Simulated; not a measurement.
Zr (hcp (Mg type), P6_3/mmc) at seven volumes, PBEsol in a plane-wave PAW code, shape and atoms relaxed at each. One row is withheld.

```csv
V (Å³/atom),P (GPa)
20.444,?
21.118,6.60
21.792,3.13
22.466,0.00
23.140,-2.78
23.814,-5.23
24.488,-7.38
```

Question: Fit the shown pressures and predict the withheld one.

Answer: Third-order Birch–Murnaghan: P = (3/2)B₀(x^(7/2) − x^(5/2))[1 + (3/4)(B′ − 4)(x − 1)] with x = (V₀/V)^(2/3). Least squares on the six rows gives V₀ = 22.465 Å³/atom, B₀ = 97.66 GPa, B′ = 2.97. At V = 20.444, x = 1.0649 and P = 10.56 GPa. The run itself gave 10.53 GPa.

Symmetry was held in the PBEsol relaxation. No spin polarisation was allowed.

Potentials: the earlier of the program's two PAW sets. The files were generated under PBE; for other functionals the program regenerates the frozen cores, and for LDA and PBEsol the local potential too.
